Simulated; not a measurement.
# Calculated Ba-135 NMR of the central transition for BaBOF3

Cell: a computed structure from the Materials Project (it need not be an observed phase), atoms as given.

Space group Pnma (No. 62); a = 9.3571, b = 5.1819, c = 6.9518 Å.

```csv
site,Wyckoff,site symmetry,x,y,z
Ba,4c,.m.,0.6919,0.2500,0.3242
B,4c,.m.,0.5787,0.2500,0.8245
O,4c,.m.,0.8037,0.7500,0.4369
F13,4c,.m.,0.9369,0.2500,0.5894
F17,8d,1,0.4285,0.5265,0.3152
```

One atom of each set is listed.

All values are calculated (DFT, r2SCAN, plane waves and PAW, scalar-relativistic, 500 eV cutoff, Γ-centred 3×4×3 k-points, Fermi–Dirac smearing 0.02 eV), not measured.

Ba-135 has I = 3/2 and Q = 153.0 mb (Pyykkö 2018); at 11.7 T its Larmor frequency is ν₀ = 49.8 MHz (from the bare nuclear moment; shielding lowers the observed one by a per cent or two). Only the quadrupole interaction is simulated: positions count from each site's isotropic chemical shift, and shift anisotropy, dipolar and J coupling are left out.

(1) Give C_Q, η, the quadrupolar product P_Q = |C_Q|(1 + η²/3)^½, the second-order isotropic shift and the breadth of the pattern (static powder) for each Ba site.

## Answers

(1) 

| site | first shell | C_Q (MHz) | η | P_Q (MHz) | δ_QIS (ppm) | breadth (kHz) |
| --- | --- | --- | --- | --- | --- | --- |
| Ba | 3 O at 2.69–2.90 Å, 9 F at 2.81–3.29 Å; also 1 F at 3.74 Å | 9.97 | 0.71 | 10.8 | -1169 | 427 |

δ_QIS = −(ν_Q²/30ν₀²)[I(I+1) − 3/4](1 + η²/3) × 10⁶ ppm with ν_Q = 3|C_Q|/[2I(2I−1)]; it falls as 1/B₀² in ppm, and the breadth as 1/B₀ in kHz.

The largest force is 0.5 eV/Å, so the atoms aren't at the calculated equilibrium and relaxing them would move these values. Without spin–orbit coupling (the program notes it for Ba) the gradients can shift by some per cent, and by up to a factor of two, as the program warns.

Timing: the run behind this (24 atoms in its input) needed 49 s of wall time on one thread of Intel Xeon 6975P-C (Granite Rapids). The command was `dft run input.yaml --threads 1 --pin off --max-ram 2560MiB --backend cpu --events-out ev --progress --plain --runs-dir out`. The host was shared, so the time is rough. The program was a development build.
